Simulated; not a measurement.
# Structure search for ScAu2

Method: DFT PBE, scalar-relativistic, plane waves, PAW. Settings: cutoff 420 eV, Γ-centred meshes spaced at most about 0.3 Å⁻¹, and about 0.25 Å⁻¹ or finer for metals (2π included), Gaussian smearing. No spin polarisation.

Energies over the elements count from the elements' standard structures at the same level, with no fitted energy shifts.

Temperature and zero-point effects are left out. Larger cells and other orderings weren't all tried, so the list isn't exhaustive. Spin–orbit coupling, which can matter for Au, is left out.

Invented guesses and database cells were relaxed alike, and ends that match in structure were merged. ΔE counts from the first row. Coordination counts all near atoms (those within 1.25 times the shortest distance at each site; a plus sign parts nearer from farther groups; a slash parts the counts of unlike sites). The ends were matched against large subsets of the Crystallography Open Database and the Materials Project, so a missing match doesn't prove that a structure is unreported.

```tsv
#	reached from	type and space group	atoms	Å³/atom	coordination	ΔE (meV/atom)	gap on mesh (eV)	in databases
1	a Materials Project cell	I4/mmm (No. 139)	3	18.7	Sc 10+4, Au 10+4	0	0.00	Materials Project
2	Ni2In type (P6_3/mmc)	Ni2In, P6_3/mmc (No. 194)	6	19.0	Sc 11, Au 11/14	120	0.00	no match
3	AgI2 type (P-4m2), changed on relaxing	P4/mmm (No. 123)	3	22.6	Sc 8, Au 8	453	0.00	no match
```

The lowest: Space group I4/mmm (No. 139), tetragonal, a = 3.570 Å, c = 8.815 Å. Sc is surrounded by 10 Au at 2.90–2.97 Å and 4 Sc at 3.57 Å; around Au lie 5 Au at 2.87–2.95 Å, 5 Sc at 2.90–2.97 Å and 4 Au at 3.57 Å. Its energy over the elements is −0.83 eV/atom. It lies below the elements, which doesn't yet make it stable against other compounds or structures. Materials Project cells can be hypothetical, and an observed structure of this formula, if there is one, may be missing.

```cif
data_structure
_symmetry_space_group_name_H-M 'I4/mmm'
_symmetry_Int_Tables_number 139
_cell_length_a 3.5696
_cell_length_b 3.5696
_cell_length_c 8.8148
_cell_angle_alpha 90.000
_cell_angle_beta 90.000
_cell_angle_gamma 90.000
_cell_volume 112.32
loop_
_atom_site_label
_atom_site_type_symbol
_atom_site_symmetry_multiplicity
_atom_site_Wyckoff_symbol
_atom_site_fract_x
_atom_site_fract_y
_atom_site_fract_z
_atom_site_occupancy
Sc1 Sc 2 a 0.00000 0.00000 0.00000 1
Au1 Au 4 e 0.50000 0.50000 0.16299 1
```

The second: Space group P6_3/mmc (No. 194), hexagonal, a = 4.765 Å, c = 5.791 Å. Sc has 5 Au at 2.75–2.90 Å and 6 Au at 3.11 Å; Au on a site of symmetry -3m has 2 Au at 2.90 Å, 6 Au at 3.11 Å and 6 Sc at 3.11 Å; around Au on a site of symmetry -6m2 lie 5 Sc at 2.75–2.90 Å and 6 Au at 3.11 Å. Counting all near atoms, the first has Sc 10+4, Au 10+4 and the second has Sc 11, Au 11/14. Cells relaxed within their symmetry can be saddle points.

```
Sc Au
1.0
     4.76506    0.00000    0.00000
    -2.38253    4.12666    0.00000
     0.00000    0.00000    5.79122
Sc Au
2 4
Direct
  0.33333 0.66667 0.25000
  0.66667 0.33333 0.75000
  0.00000 0.00000 0.00000
  0.00000 0.00000 0.50000
  0.33333 0.66667 0.75000
  0.66667 0.33333 0.25000
```

Some structure types and database cells were kept out of the candidates from the start, so a known form may be missing.
